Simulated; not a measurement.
Li₃Sb in space group P6_3/mmc (No. 194; Li on 4f, Li on 2b, Sb on 2c) under volume change, r²SCAN (plane waves, PAW), shape and atoms relaxed at each volume.

```
V (Å³/atom)  E − E(relaxed) (meV/atom)  P (GPa)
-----------  -------------------------  -------
17.964                            17.1     3.32
18.556                             7.2     2.05
19.148                             1.7     0.95
19.741                             0.0     0.00
20.333                               …        …
20.925                               …        …
21.517                            12.8    -2.16
```

Task: Complete the blanks.

Result: 
- 20.925, E − E(relaxed) (meV/atom): 6.0
- 20.925, P (GPa): -1.54
- 20.333, E − E(relaxed) (meV/atom): 1.6
- 20.333, P (GPa): -0.82

Task: What does a third-order Birch–Murnaghan fit give for V₀, B₀ and B′?

Result: V₀ = 19.74 Å³/atom, B₀ = 29.5 GPa, B′ = 3.8.

The workflow started from a Materials Project entry (that database holds measured and hypothetical structures alike); the Crystallography Open Database files this formula in space group No. 194, but the cells were not matched. Its standing as an ambient phase is unchecked. Symmetry was held in the r²SCAN relaxation; its stability against distortions is not shown here. Spin–orbit coupling is left out wherever it is not named.

Potentials: the later of the program's two PAW sets.
